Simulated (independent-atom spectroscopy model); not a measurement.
# Simulated characterisation of ZnSe

Density 5.27 g/cm³ (nominal value); formula mass 144 g/mol; mass fractions Zn 45.3 %, Se 54.7 %.

**Core-loss edges.** Simulated for a thin specimen: atoms × partial cross section (first Born approximation, Dirac-Hartree-Slater continuum), single scattering, no white lines or giant resonances. Listed are K, p, d and f edges from 35 to 3200 eV; where a pair is split by more than 0.35 of the window only the lower edge is given, and overlap of windows is ignored.

Conditions: 300 keV beam, collection semi-angle 50 mrad, window 200 eV.

| edge (eV) | assignment | relative intensity | cross section (b) |
| --- | --- | --- | --- |
| 55 | Se M4,5 | 100.0 | 201000 |
| 89 | Zn M2,3 | 17.2 | 34500 |
| 161 | Se M2,3 | 9.4 | 18800 |
| 1022 | Zn L2,3 | 1.4 | 2840 |
| 1434 | Se L2,3 | 0.68 | 1370 |

**Photoelectron survey.** Simulated without chemical shifts from Dirac-Slater cross sections, dipole angular factors and TPP-2M paths; analyser transmission is flat. The TPP-2M gap parameter is 2.7 eV. At this photon energy non-dipole terms are ignored and TPP-2M is extrapolated. Listed are full shells bound by more than 14 eV, with kinetic energy above 150 eV and area above 1 % of the strongest (a doublet is listed only if both partners pass the cuts on binding and kinetic energy, and then whole if its stronger partner passes 1 %); Auger lines and the 2s levels of N, O and F are left out, and shallow levels are bands in real solids.

Conditions: photon energy 5414.7 eV, 60° between source and analyser.

| binding energy (eV) | assignment | relative intensity |
| --- | --- | --- |
| 54.6 | Se 3d5/2 | 1.8 |
| 55.5 | Se 3d3/2 | 1.3 |
| 88.6 | Zn 3p3/2 | 8.5 |
| 91.4 | Zn 3p1/2 | 4.6 |
| 139.8 | Zn 3s | 12.2 |
| 160.7 | Se 3p3/2 | 16.2 |
| 166.5 | Se 3p1/2 | 8.8 |
| 229.6 | Se 3s | 18.0 |
| 1021.8 | Zn 2p3/2 | 59.5 |
| 1044.9 | Zn 2p1/2 | 31.9 |
| 1196.2 | Zn 2s | 68.5 |
| 1433.9 | Se 2p3/2 | 100.0 |
| 1474.3 | Se 2p1/2 | 53.9 |
| 1652.0 | Se 2s | 86.3 |

**X-ray optical constants.** Calculated from Henke scattering factors for independent atoms, n = 1 − δ + iβ; rough below about 100 eV and near edges. The attenuation length counts photoabsorption alone, and no critical angle is given where β exceeds 0.3 δ.

| hν (eV) | δ | β | attenuation length (μm) | critical angle (°) |
| --- | --- | --- | --- | --- |
| 183.3 | 1.002e-02 | 1.297e-02 | 0.0415 | – |
| 277 | 7.105e-03 | 5.190e-03 | 0.0686 | – |
| 392.4 | 4.259e-03 | 2.017e-03 | 0.125 | – |
| 524.9 | 2.535e-03 | 8.202e-04 | 0.229 | – |
| 552 | 2.299e-03 | 6.982e-04 | 0.256 | – |
| 656 | 1.625e-03 | 4.038e-04 | 0.372 | 3.27 |
| 1060 | 5.085e-04 | 2.806e-04 | 0.332 | – |
| 4510.8 | 4.748e-05 | 3.855e-06 | 5.67 | 0.558 |
| 8047.8 | 1.443e-05 | 4.411e-07 | 27.8 | 0.308 |
| 15400 | 4.068e-06 | 2.979e-07 | 21.5 | 0.163 |

The total electron density is 1.41 per Å³.

**Electron mean free paths.** Calculated: TPP-2M for λ, Dirac partial waves of free atoms for elastic scattering, and the effective attenuation length L = λ(1 − 0.738 ω), ω being the single-scattering albedo. The TPP-2M gap parameter is 2.7 eV. Both formulas are extrapolated above 2 keV.

TPP-2M valence count per formula unit: 18; free-electron plasmon energy 23.3 eV.

| energy (eV) | inelastic λ (nm) | elastic (nm) | transport (nm) | albedo | attenuation length (nm) |
| --- | --- | --- | --- | --- | --- |
| 131 | 0.552 | 0.573 | 1.42 | 0.280 | 0.438 |
| 200 | 0.667 | 0.634 | 1.47 | 0.312 | 0.514 |
| 318 | 0.871 | 0.761 | 1.94 | 0.310 | 0.672 |
| 500 | 1.17 | 0.941 | 2.88 | 0.290 | 0.923 |
| 700 | 1.49 | 1.12 | 4.13 | 0.265 | 1.20 |
| 3000 | 4.62 | 2.53 | 28.6 | 0.139 | 4.15 |
| 5000 | 7.04 | 3.48 | 61.5 | 0.103 | 6.51 |
| 8000 | 10.4 | 4.78 | 129 | 0.075 | 9.87 |
